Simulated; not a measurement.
Two states of LaNiO$_{2}$

```xyz
8
Lattice="2.8166 4.5223 0.0000 2.8166 -4.5223 0.0000 0.0000 0.0000 -4.6501" Properties=species:S:1:pos:R:3 pbc="T T T"
Ni    0.0000    0.0000    0.0000
Ni    0.0000    0.0000   -2.3251
O     1.4083    0.7507   -3.4876
O     4.2249   -0.7507   -1.1625
O     1.4083   -0.7507   -1.1625
O     4.2249    0.7507   -3.4876
La    2.8166   -1.4110   -3.4876
La    2.8166    1.4110   -1.1625
```

Method: PBE, with U_eff = 1.62 eV on Ni d, V = 0.93 eV between Ni d and O p within 2.369 Å (all-electron-ortho-atomic projectors); PAW, plane waves to 420 eV, 4×4×5 Γ-centred mesh, fermi-dirac occupations (width 0.0222 eV), atoms fixed.

State A: Ni1 up, Ni2 up (collinear spin). State B: Ni1 up, Ni2 down (collinear spin).

Which state is lower, and how do they differ?

State A is lower by 3.9 meV an atom at zero smearing. So small a gap isn't resolved on this mesh where a state is a metal.

```tsv
state	free energy (meV/atom)	largest moment in a small sphere (μB)	net moment (μB/cell)	gap on mesh (eV)	pressure (GPa)	largest force (eV/Å)
A	0.0	0.95	2.24	metal	-4.7	1.47
B	3.8	0.91	0.12	metal	-4.6	1.53
```

Origin: a known structure type with other elements, at an estimated volume, so it need not be a known compound. Caveats: another magnetic order, which this cell may not hold, can open a gap; the k mesh is coarse if the cell is a metal; atoms or cell far from equilibrium.

Timing: of two timed runs behind this (inputs of 8 atoms), the shorter took 2 min of wall time and the longer 2.2 min, on one thread (processor not recorded). The program was a development build.
